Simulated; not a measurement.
**Te₃Pt₂ and its competing phases**

Theory: DFT PBE, scalar-relativistic, plane waves, PAW. Settings: cutoff 420 eV, Γ-centred meshes spaced at most about 0.3 Å⁻¹, and about 0.25 Å⁻¹ or finer for metals (2π included), Gaussian smearing. No spin polarisation.

The zero of energy is the elements' standard structures at the same level; no fitted shifts are applied.

Temperature and zero-point effects are left out. No dispersion correction is applied, so the spacing and binding between layers, chains or molecules are poorly described (R-3m), and this can change margins and order among such cells. Spin–orbit coupling, which can matter for Pt and Te, is left out. The reference form of Te is held partly by dispersion forces, which this level lacks.

The competitors are the elements and 4 reference phases of this chemical system (from databases or known types: Te2Pt, Te3Pt2, Te4Pt3, TePt), relaxed at the same level; other known phases may be missing.

The candidate was reached from: random cell.

Space group I4/mmm (No. 139). a = 5.303 Å, b = 5.303 Å, c = 8.540 Å, α = 90.00°, β = 90.00°, γ = 90.00°
| atom | site | symmetry | x | y | z |
| --- | --- | --- | --- | --- | --- |
| Te | 4d | -4m2 | 0.0000 | 0.5000 | 0.2500 |
| Te | 2a | 4/mmm | 0.0000 | 0.0000 | 0.0000 |
| Pt | 4e | 4mm | 0.5000 | 0.5000 | 0.1594 |

**Question.** Is it stable, and against what?

**Answer.** Not the lowest form: another structure of the same formula lies lower. Its formation energy is 0.089 eV/atom. The lowest competing phase at this composition is this:

```csv
phase,space group,source,share of atoms,ΔE_f (eV/atom)
Te3Pt2,R-3m (No. 166),Materials Project,1.0000,-0.376
```

The candidate lies 0.46 eV/atom above this phase (0.47 eV/atom from unrounded values). The candidate matches no cell in the subsets of the Crystallography Open Database and the Materials Project at hand. A phase this far over the hull is unlikely to be made.
